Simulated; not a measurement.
V (bcc (W type), Im-3m) at seven volumes, DFT-LDA with PAW potentials, scaled uniformly. One row is withheld.

| V (Å³/atom) | P (GPa) |
|---|---|
| 11.398 | 23.59 |
| 11.773 | 14.57 |
| 12.149 | 6.76 |
| 12.525 | -0.01 |
| 12.901 | -5.89 |
| 13.276 | -10.97 |
| 13.652 | ? |

**Question.** Fit the shown pressures and predict the withheld one.

**Answer.** P = (3/2)B₀(x^(7/2) − x^(5/2))[1 + (3/4)(B′ − 4)(x − 1)] with x = (V₀/V)^(2/3). Least squares on the six rows gives V₀ = 12.524 Å³/atom, B₀ = 210 GPa, B′ = 3.75. At V = 13.652, x = 0.9441 and P = -15.40 GPa. The run itself gave -15.37 GPa.

Symmetry was held in the LDA relaxation. No spin polarisation was allowed.

Potentials: the earlier of the program's two PAW sets. The files were generated under PBE; for other functionals the program regenerates the frozen cores, and for LDA and PBEsol the local potential too.
